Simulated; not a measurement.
**ThPb**

Method: r²SCAN, scalar-relativistic; no spin polarisation; PAW, 500 eV, 10×10×10 k-mesh, Gaussian smearing of 0.05 eV. The datasets are the program's generated set soft_2.

```xyz
4
Lattice="-2.3396 2.3396 5.6267 2.3396 -2.3396 5.6267 2.3396 2.3396 -5.6267" Properties=species:S:1:pos:R:3 pbc="T T T"
Th    0.0000    0.0000    0.0000
Th    0.0000    2.3396    2.8134
Pb    0.0000    0.0000    5.6267
Pb    2.3396    0.0000    2.8134
```

The chain of runs began from a cell as deposited in COD, expanded in volume.

Cell and atoms are those of this level's equilibrium.

The cell has space group I4_1/amd (read at 0.01 Å). In it the stress is 0.08, 0.08, -0.02, 0.00, 0.00, 0.00 GPa, so the shape isn't fully relaxed, and the largest force component 0.000 eV/Å. Each change below starts from this cell, without further relaxation. Stress is in GPa, positive in compression, in the order xx, yy, zz, yz, xz, xy; energies are counted from the cell above and are free energies with the smearing's entropy, which match forces and stress in a metal.

**Question.** What happens when atom 1 (Th) is moved by 0.12 Å along y?

**Answer.** The energy changes by 36.0 meV per cell, and the force on it along the shift is -0.605 eV/Å (−F/u = 5.04 eV/Å²). Stress: 0.28, 0.28, 0.02, -0.25, 0.00, 0.00.
```
atom  Fx (eV/Å)      Fy      Fz
 Th1      0.000  -0.605   0.006
 Th2      0.000   0.005   0.007
 Pb3      0.000   0.615   0.002
 Pb4      0.000  -0.014  -0.016
```
In a harmonic crystal the energy would rise by −½F·u = ½ × 5.04 × 0.12² eV = 36.3 meV, which matches.

**Question.** A single strain component, atoms carried along, gave the stress 0.11, 0.11, -0.03, 0.00, 0.00, -0.82. Which component, and about how large?

**Answer.** An engineering strain of 1 % in xy; the energy changes by 3.1 meV per cell.

**Question.** All atoms and the cell are disturbed at random:
```
CELL_PARAMETERS angstrom
-2.44107 2.34855 5.67057
2.28366 -2.39871 5.62598
2.41080 2.36844 -5.69143
ATOMIC_POSITIONS crystal
Th 0.00724 0.99948 0.00151
Th 0.75645 0.24961 0.50368
Pb 0.49842 0.49317 0.99457
Pb 0.23788 0.75775 0.50024
```
Give the energy change, the stress and the forces.

**Answer.** 38.4 meV per cell; stress -0.98, -1.09, -0.65, 0.13, 0.41, 0.86 GPa.
```
atom  Fx (eV/Å)      Fy      Fz
 Th1     -0.099  -0.081  -0.109
 Th2      0.288  -0.338   0.016
 Pb3      0.072   0.093   0.027
 Pb4     -0.260   0.326   0.065
```

Scalar-relativistic only: spin–orbit splittings of the heavy atoms' levels are missing. The relaxed cell is 6 % larger in volume than the cell of this structure in the Crystallography Open Database (29.15 Å³/atom, 1961).

Run times: 4 timed runs behind this (r2SCAN single point; inputs of 4 atoms) needed 19 to 87 s of wall time each, on 4 threads of Arm Neoverse V2. Launch command: `dft run input.yaml --threads 4 --pin off --max-ram 8192MiB --backend cpu --events-out ev --progress --plain --runs-dir out`. The hosts were shared, so the times are rough. The program was a development build.
